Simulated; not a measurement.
Starting cell, SiO₂ (space group P6_322):

```yaml
crystal:
  lattice:
    - [5.01187, 0.00000, 0.00000]
    - [-2.50594, 4.34041, 0.00000]
    - [0.00000, 0.00000, 8.53970]
  atoms:
    - { symbol: Si, position: [0.66667, 0.33333, 0.93704] }
    - { symbol: Si, position: [0.33333, 0.66667, 0.43704] }
    - { symbol: Si, position: [0.66667, 0.33333, 0.56296] }
    - { symbol: Si, position: [0.33333, 0.66667, 0.06296] }
    - { symbol: O, position: [0.00000, 0.41142, 0.00000] }
    - { symbol: O, position: [0.58858, 0.00000, 0.50000] }
    - { symbol: O, position: [0.58858, 0.58858, 0.00000] }
    - { symbol: O, position: [0.00000, 0.58858, 0.50000] }
    - { symbol: O, position: [0.41142, 0.00000, 0.00000] }
    - { symbol: O, position: [0.41142, 0.41142, 0.50000] }
    - { symbol: O, position: [0.66667, 0.33333, 0.75000] }
    - { symbol: O, position: [0.33333, 0.66667, 0.25000] }
```

A phonon eigenvector at Γ is frozen into this cell: atom i moves by Q times the vector below, so Q is the largest atomic displacement, in Å. The cell is held. It is one choice among 2 degenerate patterns.

| atom | x | y | z |
|---|---|---|---|
| Si1 | 0.042 | -0.019 | 0.000 |
| Si2 | 0.042 | -0.019 | 0.000 |
| Si3 | -0.042 | -0.019 | 0.000 |
| Si4 | -0.042 | -0.019 | 0.000 |
| O5 | -0.033 | -0.294 | 0.465 |
| O6 | 0.000 | -0.351 | 0.930 |
| O7 | 0.033 | -0.294 | 0.465 |
| O8 | -0.033 | -0.294 | -0.465 |
| O9 | 0.000 | -0.351 | -0.930 |
| O10 | 0.033 | -0.294 | -0.465 |
| O11 | 0.000 | 1.000 | 0.000 |
| O12 | 0.000 | 1.000 | 0.000 |

Level of theory: LDA (plane waves to 420 eV, PAW, scalar-relativistic). k mesh 6×6×3 (Γ-centred), Fermi-Dirac smearing 0.05 eV. Compression counts positive. SiO2 was relaxed with its symmetry unable to fall. This structure of SiO2 comes from the Materials Project and wasn't matched to a measured cell, so whether it has been observed is unchecked; the measured ambient cells at hand have space group No. 92 or 136 or 152 or 180.

| Q (Å) | P (GPa) |
|---|---|
| -0.280 | -3.91 |
| -0.233 | -2.76 |
| -0.187 | [?] |
| -0.140 | [?] |
| -0.093 | -0.46 |
| -0.047 | -0.12 |
| 0.000 | -0.01 |
| 0.047 | -0.12 |
| 0.093 | -0.46 |
| 0.140 | [?] |
| 0.187 | [?] |
| 0.233 | -2.76 |
| 0.280 | -3.91 |

Q: Complete the blanks.

A: 
- -0.187, P (GPa): -1.80
- -0.140, P (GPa): -1.02
- 0.140, P (GPa): -1.02
- 0.187, P (GPa): -1.80

(For displaced atoms, the force is minus the slope of the energy, and its curvature is a force constant, which sets phonon frequencies.)
